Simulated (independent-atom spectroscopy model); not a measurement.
## X-ray reflectivity of ZnSe / GaAs / SrTiO₃

Model calculation of the specular X-ray reflectivity by Parratt recursion with Névot-Croce roughness and Henke factors; no beam divergence or background; θ is the grazing angle of incidence, not 2θ. Photon energy 8047.8 eV; layers from the top.

| layer | density (g/cm³) | thickness (nm) | roughness of its top (nm) |
| --- | --- | --- | --- |
| ZnSe | 4.62 | 5.24 | 0.9 |
| GaAs | 5.16 | 27.9 | 0.33 |
| SrTiO₃ | 5.12 | substrate | 0.12 |

```
θ (°)  log₁₀ R
 0.08    -0.01
 0.11    -0.01
 0.14    -0.01
 0.17    -0.02
  0.2    -0.02
 0.23    -0.03
 0.26    -0.05
 0.29    -0.09
 0.32    -0.75
 0.35    -1.10
 0.38    -1.51
 0.41    -1.62
 0.44    -1.99
 0.47    -2.19
  0.5    -2.21
 0.53    -2.42
 0.56    -2.67
 0.59    -2.64
 0.62    -2.66
 0.65    -2.87
 0.68    -3.00
 0.71    -2.95
 0.74    -2.98
 0.77    -3.17
  0.8    -3.31
 0.83    -3.28
 0.86    -3.30
 0.89    -3.48
 0.92    -3.69
 0.95    -3.71
 0.98    -3.70
 1.01    -3.85
 1.04    -4.15
 1.07    -4.27
  1.1    -4.21
 1.13    -4.32
 1.16    -4.70
 1.19    -5.05
 1.22    -4.87
 1.25    -4.88
```

The reflectivity stays below one half from 0.32° on. Away from its ends the grid shows 5 minima deeper than 0.02 in log₁₀ R, and log₁₀ R is -4.9 at 1.25°.
